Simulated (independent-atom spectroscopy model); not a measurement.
# X-ray reflectivity of Rh / SiO₂

Model calculation of the specular X-ray reflectivity by Parratt recursion with Névot-Croce roughness and Henke factors; no beam divergence or background; θ is the grazing angle of incidence, not 2θ. Photon energy 17479.3 eV; layers from the top.

```tsv
layer	density (g/cm³)	thickness (nm)	roughness of its top (nm)
Rh	11.55	10.9	0.43
SiO₂	2.2	substrate	0.52
```

(θ (°), log₁₀ R): (0.090, -0.01), (0.130, -0.02), (0.170, -0.05), (0.210, -0.18), (0.250, -0.85), (0.290, -2.16), (0.330, -1.45), (0.370, -1.72), (0.410, -2.74), (0.450, -2.81), (0.490, -2.36), (0.530, -2.54), (0.570, -3.26), (0.610, -3.89), (0.650, -3.17), (0.690, -3.15), (0.730, -3.58), (0.770, -4.64), (0.810, -4.03), (0.850, -3.78), (0.890, -3.97), (0.930, -4.63), (0.970, -5.01), (1.010, -4.49), (1.050, -4.47), (1.090, -4.83), (1.130, -5.57), (1.170, -5.32), (1.210, -5.08), (1.250, -5.22), (1.290, -5.71), (1.330, -6.13), (1.370, -5.81), (1.410, -5.76), (1.450, -6.03), (1.490, -6.54), (1.530, -6.60), (1.570, -6.42), (1.610, -6.51), (1.650, -6.86)

The reflectivity stays below one half from 0.25° on. Away from its ends the grid shows 8 minima deeper than 0.02 in log₁₀ R, and log₁₀ R is -6.9 at 1.65°.
